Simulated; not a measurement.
The relaxed structure here is a generated cell of InP: the first start was made by a random draw of sites in a space group, and the end was not matched to a known phase here, so it may be hypothetical. Known forms of InP include space group No. 216.

A relaxed structure of InP. Calculation: PBE (plane waves to 420 eV, PAW, scalar-relativistic).

```
CELL_PARAMETERS angstrom
      2.95116     0.00000     0.00000
     -1.47558     2.55578     0.00000
      0.00000     0.00000     5.54775
ATOMIC_POSITIONS crystal
  In 0.00000 0.00000 0.50000
  P  0.00000 0.00000 0.00000
```

Determine the symmetry and give the standard cell with its independent sites.

Space group P6/mmm (No. 191); a = b = 2.9512 Å, c = 5.5477 Å, α = β = 90.00°, γ = 120.00°

| atom | site | symmetry | x | y | z |
|---|---|---|---|---|---|
| In | 1b | 6/mmm | 0.0000 | 0.0000 | 0.5000 |
| P | 1a | 6/mmm | 0.0000 | 0.0000 | 0.0000 |

Give the shortest distances between elements (the closest pairs, up to four, under 3.6 Å).

In–P 2.77 Å; In–In 2.95 Å; P–P 2.95 Å.

* **Volume per atom**: 20.92 Å³
* **Band gap**: zero (metallic)
* **Density of states at the Fermi level**: about 0.38 states/eV/atom (0.05 eV Fermi–Dirac broadening, 18×18×9 k-mesh)

No spin polarisation in the result.

The run could not lose the symmetry of its start, so the end can be a saddle point.

All atoms sit on sites fixed by symmetry, so only the cell could relax.
